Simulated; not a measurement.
Here is the system:

CaO:
```yaml
crystal:
  lattice:
    - [2.88812, 0.00000, 0.00000]
    - [0.00000, 2.88812, 0.00000]
    - [0.00000, 0.00000, 2.88812]
  atoms:
    - { symbol: Ca, position: [0.00000, 0.00000, 0.00000] }
    - { symbol: O, position: [0.50000, 0.50000, 0.50000] }
```

This is the PBEsol-relaxed structure.

Problem. All from PBEsol (plane waves, PAW), unless another level is named. Estimate the Born charges (a third of the trace).

Solution. Ca +2.55, O -2.55 e.

Problem. Next, the electronic dielectric constant ε∞ (DFPT)?

Solution. 4.58.

Space group Pm-3m (CsCl type). This is a known high-pressure phase of the composition, computed here at zero pressure and temperature. The PBEsol relaxation kept the symmetry of its start. At this level the phase is dynamically unstable (imaginary phonons).

Potentials: the earlier of the program's two PAW sets. The files were generated under PBE; for other functionals the program regenerates the frozen cores, and for LDA and PBEsol the local potential too.
